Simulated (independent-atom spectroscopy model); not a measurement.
# X-ray reflectivity of Hf / In₂O₃ / Ga₂O₃ / LiNbO₃ / GaAs

Model calculation of the specular X-ray reflectivity by Parratt recursion with Névot-Croce roughness and Henke factors; no beam divergence or background; θ is the grazing angle of incidence, not 2θ. Photon energy 6930.3 eV; layers from the top.

```
 layer  density (g/cm³)  thickness (nm)  roughness of its top (nm)
    Hf            12.39            27.8                       0.96
 In₂O₃             6.17            53.5                       0.81
 Ga₂O₃             5.49            15.8                       0.27
LiNbO₃             3.97            2.46                       0.35
  GaAs             5.32       substrate                       0.82
```

(θ (°), log₁₀ R): (0.060, -0.01), (0.070, -0.01), (0.080, -0.01), (0.090, -0.02), (0.100, -0.02), (0.110, -0.02), (0.120, -0.02), (0.130, -0.02), (0.140, -0.03), (0.150, -0.03), (0.160, -0.03), (0.170, -0.03), (0.180, -0.04), (0.190, -0.04), (0.200, -0.04), (0.210, -0.04), (0.220, -0.04), (0.230, -0.05), (0.240, -0.05), (0.250, -0.05), (0.260, -0.05), (0.270, -0.06), (0.280, -0.06), (0.290, -0.06), (0.300, -0.07), (0.310, -0.07), (0.320, -0.07), (0.330, -0.08), (0.340, -0.08), (0.350, -0.09), (0.360, -0.09), (0.370, -0.10), (0.380, -0.10), (0.390, -0.11), (0.400, -0.12), (0.410, -0.12), (0.420, -0.13), (0.430, -0.14), (0.440, -0.15), (0.450, -0.17), (0.460, -0.18), (0.470, -0.20), (0.480, -0.23), (0.490, -0.26), (0.500, -0.31), (0.510, -0.37), (0.520, -0.46), (0.530, -0.57), (0.540, -0.70), (0.550, -0.78)

The reflectivity stays below one half from 0.5° on. Away from its ends the grid shows no minima deeper than 0.02 in log₁₀ R, and log₁₀ R is -0.8 at 0.55°.
